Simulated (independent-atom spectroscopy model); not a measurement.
## X-ray reflectivity of Ag / Al / W / Hf / GaAs

Calculated: specular X-ray reflectivity by Parratt recursion with Névot-Croce roughness and Henke factors; no beam divergence or background; θ is the grazing angle of incidence, not 2θ. Photon energy 8047.8 eV; layers from the top.

```
layer  density (g/cm³)  thickness (nm)  roughness of its top (nm)
   Ag             9.06             1.7                       0.57
   Al             2.58              28                       0.57
    W             18.1            21.1                       0.87
   Hf            12.47            24.1                       0.83
 GaAs             5.32       substrate                       0.69
```

(θ (°), log₁₀ R): (0.060, -0.01), (0.070, -0.02), (0.080, -0.02), (0.090, -0.02), (0.100, -0.02), (0.110, -0.03), (0.120, -0.03), (0.130, -0.03), (0.140, -0.04), (0.150, -0.04), (0.160, -0.04), (0.170, -0.05), (0.180, -0.05), (0.190, -0.06), (0.200, -0.07), (0.210, -0.07), (0.220, -0.09), (0.230, -0.11), (0.240, -0.14), (0.250, -0.24), (0.260, -0.61), (0.270, -0.29), (0.280, -0.13), (0.290, -0.11), (0.300, -0.12), (0.310, -0.15), (0.320, -0.19), (0.330, -0.26), (0.340, -0.32), (0.350, -0.28), (0.360, -0.18), (0.370, -0.13), (0.380, -0.12), (0.390, -0.12), (0.400, -0.14), (0.410, -0.16), (0.420, -0.20), (0.430, -0.24), (0.440, -0.29), (0.450, -0.31), (0.460, -0.28), (0.470, -0.23), (0.480, -0.20), (0.490, -0.20), (0.500, -0.21), (0.510, -0.24), (0.520, -0.30), (0.530, -0.41), (0.540, -0.58), (0.550, -0.83)

The reflectivity stays below one half from 0.52° on. Away from its ends the grid shows 3 minima deeper than 0.02 in log₁₀ R, and log₁₀ R is -0.8 at 0.55°.
